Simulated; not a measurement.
CdSe (P6_3mc), relaxed with PBE (plane waves, PAW): a = 4.382 Å, b = 4.382 Å, c = 14.308 Å, α = 90.00°, β = 90.00°, γ = 120.00°.

gap (eV): 0.52
B₀ by P(V) fit (GPa): 44.7

Problem. The same phase is relaxed and computed with HSE06 in the same code. What are the cell and these values now?

Solution. a = b = 4.347 Å, c = 14.181 Å, α = β = 90.00°, γ = 120.00°.

- gap (eV): 1.50
- B₀ by P(V) fit (GPa): 50.2

Built on a structure type that need not be the filed one of that space group: CdSe, P6_3mc (Cd on 2a, Cd on 2b, Se on 2a, Se on 2b). Not the usual ambient phase: CdSe, P6_3mc (Cd on 2a, Cd on 2b, Se on 2a, Se on 2b). All cells were relaxed under the symmetry of their starts (and spin orders); stability against distortions was not tested throughout. Scalar-relativistic: spin–orbit coupling is off unless named, which matters more the heavier the elements.

Potentials: the later of the program's two PAW sets.

The program is a plane-wave DFT code.
